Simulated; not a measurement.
# Rb2AgBiCl6: reading a single point

```
Bi Ag Rb Cl
1.0
    -0.01062    5.35475    5.43469
     5.49050    0.05959    5.36448
     5.64804    5.44209   -0.09796
Bi Ag Rb Cl
1 1 2 6
Direct
  0.99945 0.03598 0.02318
  0.48429 0.54980 0.48103
  0.23549 0.27611 0.16078
  0.78899 0.77331 0.75569
  0.25355 0.73824 0.22240
  0.28772 0.74134 0.70591
  0.68907 0.27995 0.77733
  0.71485 0.30533 0.21338
  0.27346 0.23937 0.75761
  0.74698 0.76548 0.22338
```

Single point with PBE, no spin polarisation. Cutoff 420 eV, PAW datasets, 3×3×3 (shifted by 0.5, 0, 0 steps) k mesh, fermi-dirac filling (width 0.1 eV).

(1) Describe some of the short contacts.

(2) What is the formation energy?

(3) What is the character of the valence top and the conduction bottom?

(4) Is the cell too large or too small?

(5) What is the band gap?

Origin: a cell with some sites substituted, so it need not be a known compound. Caveats: an odd or shifted mesh can miss the band edges, so this level's true gap may be smaller; no spin-orbit coupling, which can shift this gap by tenths of an eV; atoms or cell far from equilibrium.

## Answers

(1) Ag–Cl at 2.33 Å: least valence density 0.56 e/Å³ and ELF 0.23 there. Bi–Cl at 2.49 Å: least valence density 0.51 e/Å³ and ELF 0.33 there. Rb–Cl at 3.18 Å: least valence density 0.10 e/Å³ and ELF 0.06 there, a closed-shell (ionic or weak) contact. Both are smooth PAW fields, read partly inside the augmentation spheres.

(2) -1.22 eV an atom against the elements' usual phases (free molecules for gases, crystals otherwise, with no correction for O₂ or N₂), so it is bound against them; other compounds may still compete. Relaxing would lower it.

(3) Within 0.7 eV of the edges, the states project mainly on Cl p (54 %) and Ag d (38 %) below the gap and on Bi p (61 %) and Cl p (23 %) above it.

(4) The pressure is 1.2 GPa (compression positive), so with the atoms held at these fractions the cell would first expand; the forces are large, so a full relaxation may end otherwise. The principal stresses 0.4, 1.5, 1.8 GPa differ, so its shape would change too.

(5) The gap on the k mesh is 1.74 eV; the mesh may miss the band edges, so the true gap of this level can be smaller.

Timing: the run behind this (10 atoms in its input) took 34 s of wall time on 2 threads of Arm Neoverse N1. Launch command: `dft run input.yaml --threads 2 --pin off --max-ram 2560MiB --backend cpu --events-out ev --progress --plain --runs-dir out`. The host was shared with other jobs. The program was a development build.
